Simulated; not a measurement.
GeIr:
```
GeIr
1.0
    5.57094     0.00000     0.00000
    0.00000     3.56929     0.00000
    0.00000     0.00000     6.28774
Ge Ir
4 4
Cartesian
  4.49214   2.67697   3.63405
  1.07880   0.89232   2.65369
  3.86428   0.89232   0.49018
  1.70667   2.67697   5.79756
  5.56372   2.67697   1.31733
  0.00722   0.89232   4.97041
  2.79269   0.89232   4.46120
  2.77825   2.67697   1.82654
```

Relaxed with DFT-r²SCAN with PAW potentials. Indices refer to the conventional cell of Pnma, a = 5.5709 Å, b = 3.5693 Å, c = 6.2877 Å, α = 90.00°, β = 90.00°, γ = 90.00°.

Q: Simulate the powder diffraction pattern (Cu Kα, λ = 1.54184 Å; lines above 1 %) up to 2θ = 90°.

A: Simulated powder pattern, Cu Kα, λ = 1.54184 Å (kinematic, ideal powder, no thermal factors, no anomalous dispersion; the 30 strongest lines at most, above 1 %, up to 2θ = 90°):

```json
[
 {"2θ (°)": "28.39", "d (Å)": "3.144", "I/Imax (%)": "27", "hkl": "(002)"},
 {"2θ (°)": "28.76", "d (Å)": "3.104", "I/Imax (%)": "75", "hkl": "(011)"},
 {"2θ (°)": "32.13", "d (Å)": "2.785", "I/Imax (%)": "23", "hkl": "(200)"},
 {"2θ (°)": "32.71", "d (Å)": "2.738", "I/Imax (%)": "8.6", "hkl": "(102)"},
 {"2θ (°)": "33.04", "d (Å)": "2.712", "I/Imax (%)": "18", "hkl": "(111)"},
 {"2θ (°)": "41.57", "d (Å)": "2.172", "I/Imax (%)": "34", "hkl": "(112)"},
 {"2θ (°)": "43.40", "d (Å)": "2.085", "I/Imax (%)": "45", "hkl": "(202)"},
 {"2θ (°)": "43.66", "d (Å)": "2.073", "I/Imax (%)": "100", "hkl": "(211)"},
 {"2θ (°)": "46.28", "d (Å)": "1.962", "I/Imax (%)": "17", "hkl": "(103)"},
 {"2θ (°)": "50.50", "d (Å)": "1.807", "I/Imax (%)": "33", "hkl": "(013)"},
 {"2θ (°)": "51.19", "d (Å)": "1.785", "I/Imax (%)": "25", "hkl": "(020)"},
 {"2θ (°)": "51.30", "d (Å)": "1.781", "I/Imax (%)": "7.8", "hkl": "(301)"},
 {"2θ (°)": "59.57", "d (Å)": "1.552", "I/Imax (%)": "7.3", "hkl": "(022)"},
 {"2θ (°)": "61.12", "d (Å)": "1.516", "I/Imax (%)": "5.8", "hkl": "(213)"},
 {"2θ (°)": "61.73", "d (Å)": "1.503", "I/Imax (%)": "7.6", "hkl": "(220)"},
 {"2θ (°)": "67.21", "d (Å)": "1.393", "I/Imax (%)": "12", "hkl": "(114)"},
 {"2θ (°)": "67.22", "d (Å)": "1.393", "I/Imax (%)": "6.5", "hkl": "(400)"},
 {"2θ (°)": "67.37", "d (Å)": "1.390", "I/Imax (%)": "5.0", "hkl": "(303)"},
 {"2θ (°)": "68.55", "d (Å)": "1.369", "I/Imax (%)": "4.4", "hkl": "(204)"},
 {"2θ (°)": "69.31", "d (Å)": "1.356", "I/Imax (%)": "23", "hkl": "(222)"},
 {"2θ (°)": "71.46", "d (Å)": "1.320", "I/Imax (%)": "9.8", "hkl": "(123)"},
 {"2θ (°)": "74.52", "d (Å)": "1.273", "I/Imax (%)": "6.2", "hkl": "(402)"},
 {"2θ (°)": "74.70", "d (Å)": "1.271", "I/Imax (%)": "15", "hkl": "(411)"},
 {"2θ (°)": "75.40", "d (Å)": "1.261", "I/Imax (%)": "4.9", "hkl": "(321)"},
 {"2θ (°)": "77.87", "d (Å)": "1.227", "I/Imax (%)": "8.7", "hkl": "(105)"},
 {"2θ (°)": "82.52", "d (Å)": "1.169", "I/Imax (%)": "4.3", "hkl": "(031)"},
 {"2θ (°)": "85.36", "d (Å)": "1.137", "I/Imax (%)": "17", "hkl": "(314)"},
 {"2θ (°)": "88.66", "d (Å)": "1.103", "I/Imax (%)": "7.2", "hkl": "(413)"},
 {"2θ (°)": "89.20", "d (Å)": "1.098", "I/Imax (%)": "6.6", "hkl": "(420)"},
 {"2θ (°)": "89.34", "d (Å)": "1.097", "I/Imax (%)": "5.1", "hkl": "(323)"}
]
```

The workflow started from a Materials Project entry (that database holds measured and hypothetical structures alike); the Crystallography Open Database files this formula in space group No. 62, but the cells were not matched. Whether it is the stable phase at ambient conditions was not checked. The cell keeps a stress of up to 0.2 GPa. The cell was relaxed with r²SCAN under the symmetry of its start; its stability against distortions is not shown here. The run is not spin-polarised. Spin–orbit coupling is left out wherever it is not named.

Potentials: the later of the program's two PAW sets.
